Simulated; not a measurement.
**Computed properties of TaAl**

TaAl:
```
TaAl
1.0
    0.00000     2.62767     2.62767
    2.62767     0.00000     2.62767
    2.62767     2.62767     0.00000
Ta Al
1 1
Direct
  0.00000   0.00000   0.00000
  0.50000   0.50000   0.50000
```

Space group Fm-3m (No. 225), rock salt; conventional cell a = b = c = 5.255 Å, α = β = γ = 90.00°.

Method: DFT-r²SCAN with PAW potentials. Structure relaxed to zero pressure with the same functional. Other levels are named where they apply.

### Cell and energy

```
Quantity                                                      Value
-----------------------------------------------------  ------------
Volume per atom                                            18.14 Å³
Density                                                  9.52 g/cm³
Formation energy from the elements (no fitted shifts)  0.50 eV/atom
```

### Electronic structure

```
Property                                                                    Result
------------------------------------  --------------------------------------------
Electronic character                                             metallic (no gap)
Density of states at the Fermi level  0.33 states/eV per atom (mean over ±0.08 eV)
Gap with spin–orbit coupling                                       none (metallic)
```

### Mechanics

```
Property                                                               Result
-------------------------------------  --------------------------------------
Bulk modulus (Birch–Murnaghan fit)                                    128 GPa
Pressure derivative B′                                                    3.9
Elastic constants (relaxed ions, GPa)       C11 = 335, C12 = 25.2, C44 = -4.1
Mechanical stability                   unstable (C has a negative eigenvalue)
```

### Charges

```
Quantity                     Result
-------------  --------------------
Bader charges  Ta -0.54, Al +0.54 e
```

The start of the workflow was typed in or built on a structure type; neither database checked (COD, Materials Project) lists it. It is a hypothetical rock-salt cell, not a known phase of TaAl. The cell was relaxed with r²SCAN under the symmetry of its start. No spin polarisation was allowed. Its formation energy is positive at this level, so it is unstable against separation into the elements, and the negative C44 means that it is not even metastable as computed. As this level gives no gap, shear constants depend on the k-mesh and smearing (Fermi–Dirac, 0.1 eV here). The references are the lowest solids computed at this level, not always the standard phases. Scalar-relativistic: spin–orbit coupling is off unless named, which matters more the heavier the elements.

Potentials: the earlier of the program's two PAW sets. The files were generated under PBE; for other functionals the program regenerates the frozen cores, and for LDA and PBEsol the local potential too.
